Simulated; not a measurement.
Q: Name crystals whose computed values (DFT-r²SCAN with PAW potentials) fall in these windows: HSE06 gap (eV) 0.47 to 0.61; B₀ by P(V) fit (GPa) 80 to 100; electron conductivity mass (mₑ) 0.61 to 0.82.

A: 

```csv
crystal,HSE06 gap (eV),B₀ by P(V) fit (GPa),electron conductivity mass (mₑ)
"In3Ru, P4_2/mnm (In on 8j, In on 4c, Ru on 4f)",0.56,93.2,0.74
```
Others may fit too.

Standing as an ambient phase not checked: In3Ru, P4_2/mnm (In on 8j, In on 4c, Ru on 4f). The cell was relaxed under the symmetry of its start. Rows with no word on spin ran without spin polarisation. Scalar-relativistic: spin–orbit coupling is off unless named, which matters more the heavier the elements.

Potentials: the later of the program's two PAW sets.
